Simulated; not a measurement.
YN (rock salt)

```
YN
1.0
    0.00000     2.45292     2.45292
    2.45292     0.00000     2.45292
    2.45292     2.45292     0.00000
Y N
1 1
Direct
  0.50000   0.50000   0.50000
  0.00000   0.00000   0.00000
```

The slice is a {110} plane (indices of the conventional cell) through the point (0.000, 0.000, 0.000) (fractional), spanned by u = [100] and v = [1 -1 -1] in vectors of this cell: u (3.47 Å) and v (4.91 Å, at 90° to u). It covers one period; positions are fractions (u, v).

The numbers are results of PBE (plane waves to 420 eV, PAW, scalar-relativistic), not measurements. k mesh 12×12×12. Near the nuclei the fields are pseudised (PAW); where an atom keeps semicore shells as valence, they peak there. The relaxation of YN began in Pnma and ended in this group. YN is run without spin polarisation. YN was relaxed with its symmetry unable to fall.

Three fields on this plane, each scaled to ten steps between its own extremes (0 low, 9 high; the total valence density on a logarithmic scale, the potential cut 8 eV below its top; x marks points blanked near nuclei; v = 0 in the bottom row):

Map A
```
|xxxx8522258xxx|
|xxxx6421246xxx|
|xxx753101357xx|
|x8753100013578|
|77542100012457|
|x9752000002579|
|xxx841000148xx|
|xxxx7311137xxx|
|xxxx9422249xxx|
|xxxxx42224xxxx|
|xxxx9422249xxx|
|xxxx7311137xxx|
|xxx841000148xx|
|x9752000002579|
|77542100012457|
|x8753100013578|
|xxx753101357xx|
|xxxx6421246xxx|
|xxxx8522258xxx|
|xxxxx53235xxxx|
```

Map B
```
|xxxx9987899xxx|
|xxxx9987899xxx|
|xxx999888999xx|
|x6789988899876|
|22457888887542|
|x0004688864000|
|xxx005787500xx|
|xxxx0367630xxx|
|xxxx0167610xxx|
|xxxxx15751xxxx|
|xxxx0167610xxx|
|xxxx0367630xxx|
|xxx005787500xx|
|x0004688864000|
|22457888887542|
|x6789988899876|
|xxx999888999xx|
|xxxx9987899xxx|
|xxxx9987899xxx|
|xxxxx97779xxxx|
```

Map C
```
|xxxx9510159xxx|
|xxxx9510159xxx|
|xxx973101379xx|
|x7654210124567|
|11110000000111|
|x4200000000024|
|xxx400000004xx|
|xxxx2000002xxx|
|xxxx5000005xxx|
|xxxxx00000xxxx|
|xxxx5000005xxx|
|xxxx2000002xxx|
|xxx400000004xx|
|x4200000000024|
|11110000000111|
|x7654210124567|
|xxx973101379xx|
|xxxx9510159xxx|
|xxxx9510159xxx|
|xxxxx61016xxxx|
```

**Question.** Assign the maps to these fields: electron localisation function (ELF); valence electron density; electrostatic potential energy of an electron, from the cell's mean.

**Answer.** A is the valence electron density; B is the electrostatic potential energy of an electron, from the cell's mean; C is the electron localisation function (ELF).
